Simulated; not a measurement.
LaRu3Si2

Method: PBE, scalar-relativistic; no spin polarisation; PAW, 420 eV, 6×6×4 k-mesh, Gaussian smearing of 0.05 eV; PAW files: the program's generated set soft_2.

```
La Si Ru
1.0
     5.65283    0.00000    0.00000
    -2.82642    4.89550    0.00000
     0.00000    0.00000    7.27250
La Si Ru
2 4 6
Direct
  0.00000 0.00000 0.00000
  0.00000 0.00000 0.50000
  0.33333 0.66667 0.00000
  0.66667 0.33333 0.50000
  0.66667 0.33333 0.00000
  0.33333 0.66667 0.50000
  0.47962 0.00000 0.25000
  0.47962 0.47962 0.75000
  0.00000 0.47962 0.25000
  0.52038 0.00000 0.75000
  0.52038 0.52038 0.25000
  0.00000 0.52038 0.75000
```

The chain of runs began from a cell as deposited in COD, expanded in volume. The relaxation changed the space group from P63/m to P6_3/mcm (read at 0.02 Å), so the results may not describe the measured structure.

The run above is the reference. The same cell was run again with other input settings; several of them aren't fit for production, so the rows show the settings' effect and aren't properties of the material.

```tsv
keys changed	outcome	ΔE (meV/atom)	P (GPa)	gap on the mesh (eV)	cell moment (μB)	largest force component (eV/Å)	SCF iterations	rough core-seconds	new warnings
none (reference)	converged	0.0	0.0	metal	–	0.000	–	–	–
hamiltonian.hubbard: {"sites": [{"species": "La", "l": "f", "u_eff": 6.0}], "double_counting": "fll"}; basis.ecutwfc: 420 → "33.1 Ry"	converged	–	1.2	metal	–	0.073	9	80	filled band counts differ across k points
basis.ecutwfc: 420 → "600 eV"; total_charge: -1	converged	–	-3.9	metal	–	0.104	8	50	–
hamiltonian.xc: "pbe" → "lda"	converged	–	-9.2	metal	–	0.007	7	29	–
scf.mixing.preconditioner: "kerker"	converged	0.0	0.0	metal	–	0.000	8	30	–
basis.xc_grid: 1; scf.mixing.algorithm: "anderson"; scf.mixing.beta: 0.2	converged	0.0	0.0	metal	–	0.000	10	40	–
```

ΔE is the energy with the smearing extrapolated to zero. It is left out where the change alters the Hamiltonian or the spin treatment. The varied runs start from atomic densities (corrected by the program's trained start where that serves), with the default search for lower states unless a row changes it.

(1) What happens with these changes: scf.occupations.method: "gaussian" → "cold"?

(2) What happens with these changes: scf.occupations.width: 0.05 → 0.01?

Answers:

(1) outcome converged, ΔE (meV/atom) -0.1, P (GPa) 0.0, gap on the mesh (eV) metal, largest force component (eV/Å) 0.009, SCF iterations 7, rough core-seconds 40.

(2) outcome converged, ΔE (meV/atom) 0.0, P (GPa) 0.0, gap on the mesh (eV) metal, largest force component (eV/Å) 0.019, SCF iterations 7, rough core-seconds 30.

Changing scf.mixing.preconditioner only steers the path to self-consistency, so the energy stays within 0.5 meV/atom.

2 further runs (cut off, refused for memory, with changed atoms or starts, or in doubt) are left out.

Of the reference: No spin–orbit coupling, a notable omission for heavy elements.

Hardware for the timed runs behind this: 4 threads of AMD EPYC 7R43 (Zen 3). The hosts were shared, and the program was a development build.
